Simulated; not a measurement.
CaF2 (fluorite, Fm-3m) at seven volumes, the unnamed program at the PBE level (PAW), scaled uniformly. One row is withheld.

```json
[
 {"V (Å³/atom)": "12.691", "P (GPa)": "?", "gap on the k-mesh (eV)": "?"},
 {"V (Å³/atom)": "13.109", "P (GPa)": "5.52", "gap on the k-mesh (eV)": "7.53"},
 {"V (Å³/atom)": "13.528", "P (GPa)": "2.54", "gap on the k-mesh (eV)": "7.34"},
 {"V (Å³/atom)": "13.946", "P (GPa)": "0.01", "gap on the k-mesh (eV)": "7.16"},
 {"V (Å³/atom)": "14.365", "P (GPa)": "-2.13", "gap on the k-mesh (eV)": "6.99"},
 {"V (Å³/atom)": "14.783", "P (GPa)": "-3.95", "gap on the k-mesh (eV)": "6.82"},
 {"V (Å³/atom)": "15.201", "P (GPa)": "-5.50", "gap on the k-mesh (eV)": "6.67"}
]
```

### Question
Fit the shown pressures and predict the withheld one.

### Answer
P = (3/2)B₀(x^(7/2) − x^(5/2))[1 + (3/4)(B′ − 4)(x − 1)] with x = (V₀/V)^(2/3). Least squares on the six rows gives V₀ = 13.949 Å³/atom, B₀ = 77.4 GPa, B′ = 4.45. At V = 12.691, x = 1.0650 and P = 9.03 GPa. The run itself gave 9.04 GPa.

### Question
Do the same for the gap.

### Answer
A parabola in y = ln(V/V₀) gives E_g = 7.16 + (-5.9)y + (2)y² eV; at y = -0.0945 that is 7.73 eV. The run gave 7.73 eV.

The cell was relaxed with PBE under the symmetry of its start.

Potentials: the earlier of the program's two PAW sets.
